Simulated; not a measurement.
Input and command of a calculation (plane waves; scalar-relativistic PAW potentials unless the input names others):

```yaml
crystal:
  lattice:
    - [4.3325625189, 0.0, 0.0]
    - [0.0, 4.3325625189, 0.0]
    - [0.0, 0.0, 8.2791610509]
  atoms:
    - { symbol: Ca, position: [0.0, 0.0, 0.3367824451] }
    - { symbol: Ca, position: [0.0, 0.0, 0.6632175549] }
    - { symbol: In, position: [0.5, 0.5, 0.3309945475] }
    - { symbol: In, position: [0.5, 0.5, 0.6690054525] }
    - { symbol: "N", position: [0.5, 0.0, 0.5] }
    - { symbol: "N", position: [0.0, 0.5, 0.5] }
basis:
  ecutwfc: 420
kpoints:
  mp_grid: { grid: [10, 10, 6] }
hamiltonian:
  xc: pbe
scf:
  occupations: { method: cold, width: 0.15 }
  algorithm: direct_min
output:
  forces: true
  eigenvalues: true
  stress: true
```

```bash
dft run input.yaml --threads 1 --pin off --max-ram 2560MiB --backend cpu --events-out ev --progress --plain --runs-dir out
```

Abridged log:
```
Basis set: ecut = 420 eV, 3035 PW (Γ), exchange–correlation on 60×60×120 points (8 copies of the dense FFT grid, shifted against one another)
Bands: 34, of which v1, the nominal top of the filled ones, is band 28 counted from 1 (27 counted from 0)
Symmetry: 16 space group operations
k-points: 84 of 600
SCF iter   1: F=—  HF=-15596.899796 eV  |F-HF|=—  |Δ(HF+E_count)|=         —  Δρ=7.02e-3  dr2=2.42e-1  ethr=1.77e-3  ⟨swp⟩=14.7  Hψ=15754  notcnv=4
SCF iter   2: F=—  HF=-15596.880830 eV  |F-HF|=—  |Δ(HF+E_count)|=   1.90e-2  Δρ=3.69e-3  dr2=4.03e-2  ethr=4.32e-4  ⟨swp⟩=5.9  Hψ=7834  notcnv=0  defer=28
SCF iter   3: F=—  HF=-15596.872869 eV  |F-HF|=—  |Δ(HF+E_count)|=   7.96e-3  Δρ=1.32e-3  dr2=3.63e-3  ethr=5.41e-6  ⟨swp⟩=4.6  Hψ=13125  notcnv=0  defer=3
SCF iter   4: F=—  HF=-15596.871413 eV  |F-HF|=—  |Δ(HF+E_count)|=   1.46e-3  Δρ=3.42e-4  dr2=3.59e-4  ethr=2.98e-6  ⟨swp⟩=3.9  Hψ=6075  notcnv=0  defer=2
SCF iter   5: F=—  HF=-15596.871357 eV  |F-HF|=—  |Δ(HF+E_count)|=   5.63e-5  Δρ=9.60e-5  dr2=1.52e-5  ethr=2.94e-7  ⟨swp⟩=3.9  Hψ=6473  notcnv=0  defer=1
SCF iter   6: F=—  HF=-15596.871353 eV  |F-HF|=—  |Δ(HF+E_count)|=   4.14e-6  Δρ=1.37e-5  dr2=2.37e-7  ethr=1.25e-8  ⟨swp⟩=4.8  Hψ=7851  notcnv=0  defer=1
SCF iter   7: F=—  HF=-15596.871353 eV  |F-HF|=—  |Δ(HF+E_count)|=   2.80e-9  Δρ=3.63e-6  dr2=1.97e-8  ethr=1.95e-10  ⟨swp⟩=5.0  Hψ=9886  notcnv=0
Mixer restart at iter 7: flushing history
iteration 8: the input's own smearing fills from here on; a Gaussian of 0.15 eV has filled iterations ahead of it
SCF iter   8: F=—  HF=-15596.868618 eV  |F-HF|=—  |Δ(HF+E_count)|=         —  Δρ=1.44e-4  dr2=7.71e-5  ethr=1.62e-11  ⟨swp⟩=4.0  Hψ=8213  notcnv=0
SCF iter   9: F=—  HF=-15596.868670 eV  |F-HF|=—  |Δ(HF+E_count)|=   5.20e-5  S|Δr|=    0.00e0  Δρ=3.67e-4  dr2=4.34e-4  ethr=1.62e-11  ⟨swp⟩=11.8  Hψ=17044  notcnv=0  recentre
SCF iter  10: F=—  HF=-15596.868610 eV  |F-HF|=—  |Δ(HF+E_count)|=   6.05e-5  S|Δr|=    0.00e0  Δρ=4.32e-5  dr2=5.89e-6  ethr=1.62e-11  ⟨swp⟩=11.6  Hψ=17359  notcnv=0
SCF iter  11: F=-15596.868609 eV  HF=-15596.868609 eV  |F-HF|=6.49e-8  |Δ(HF+E_count)|=   3.15e-7  S|Δr|=    0.00e0  Δρ=4.90e-6  dr2=6.86e-8  ethr=1.62e-11  ⟨swp⟩=8.3  Hψ=12599  notcnv=0
the search or the solves at the SCF's close seem to have found levels that the self-consistency loop had missed (the run counts 3). By its estimate they hold under 1e-12 electrons; where the run keeps them, the occupations were computed again with them
SCF 1 converged in 11 iterations: F = -15596.868609 eV  dr2 = 6.86e-8
  Residual-converged pass: ⟨swp⟩=2.8  Hψ=4342  notcnv=0  max |occ|·‖R‖ = 6.7e-6 eV (tolerance 6.7e-6 eV) dr2=6.86e-8  dr2_onsite=3.06e-9  max |Δocc| = 3.0e-11
SCF converged after 11 iterations
Stability not checked: this state was not tested for a lower state beside it, because cold or Methfessel-Paxton smearing, or corrected tetrahedra, fill the levels in a way that the test cannot read (fill_not_monotonic; see scf.lower_state_search)
Free energy (F): -15596.868609 eV
Harris-Foulkes:  -15596.868609 eV  (|F-HF|=6.49e-8)
Internal energy: -15596.871280 eV  (E = F + TS)
E sigma→0 (E₀):  -15596.869500 eV
Entropy (-TS):   0.002671 eV (0.445 meV/atom)
Fermi energy:    6.319766 eV
Step filling:    the computed levels leave a gap of 0.0001 eV = 0.0 smearing widths at the electron count; against every level under it full and every level over it empty, smearing changes F+E_penalty+E_count by +0.739 meV and its σ→0 estimate by -0.151 meV
--- Forces (eV/Å), atoms counted from 1 ---
  atom   1  Ca     0.00000000     0.00000000     0.00146466
  atom   2  Ca     0.00000000     0.00000000    -0.00146466
  atom   3  In     0.00000000     0.00000000    -0.00312117
  atom   4  In     0.00000000     0.00000000     0.00312117
  atom   5  N      0.00000000     0.00000000     0.00000000
  atom   6  N      0.00000000     0.00000000     0.00000000
--- Stress (GPa, compression-positive) ---
       -0.020413       0.000000       0.000000
        0.000000      -0.020413       0.000000
        0.000000       0.000000       0.031860
  P = ⅓ Tr σ = -0.0030 GPa (-0.030 kbar)
```

Apart from outputs, empty bands and the relaxation, which only the reference makes, the input differs from a reference run on usual settings in scf.occupations.method: "gaussian" → "cold"; scf.occupations.width: 0.1 → 0.15; scf.algorithm: not typed → "direct_min". The reference, at the same geometry, ended its own course with pressure 0.00 GPa, largest force 0.001 eV/Å, no gap on the mesh. This run converged in 11 SCF iterations with an energy at zero smearing 0.02 meV/atom below the reference's, pressure 0.00 GPa, largest force 0.003 eV/Å, no gap on the mesh.

The run took 2.9 min on 1 thread of Arm Neoverse V2, on a shared host, peak memory 1.1 GiB.